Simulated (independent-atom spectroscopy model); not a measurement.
Simulated microprobe data: single-scattering Monte Carlo (8000 tracks, Dirac elastic cross sections, Joy-Luo stopping), k-ratios against notional pure-element standards, absorption on the way out, no fluorescence or Coster-Kronig feeding. H to Be give no line.

Problem. At 20 keV and take-off angle 40° a compound of density 6.602 g/cm³ gives the k-ratios Ba Lα 0.145, Sn Lα 0.804. It holds only these elements. What is its simplest formula?

Solution. The composition follows by iterating the matrix correction: BaSn₅, with mass fractions Ba 18.8 %, Sn 81.2 %. The matrix corrections, mass fraction over k-ratio, are Ba 1.30, Sn 1.01; the escaping fractions of the generated X-rays are Ba 0.71, Sn 0.83.

Run: 0.92 s of CPU time on 1 thread of Intel(R) Xeon(R) Processor @ 2.60GHz (shared host), peak memory 0.87 GiB. The time includes the standards where they had not yet been cached.
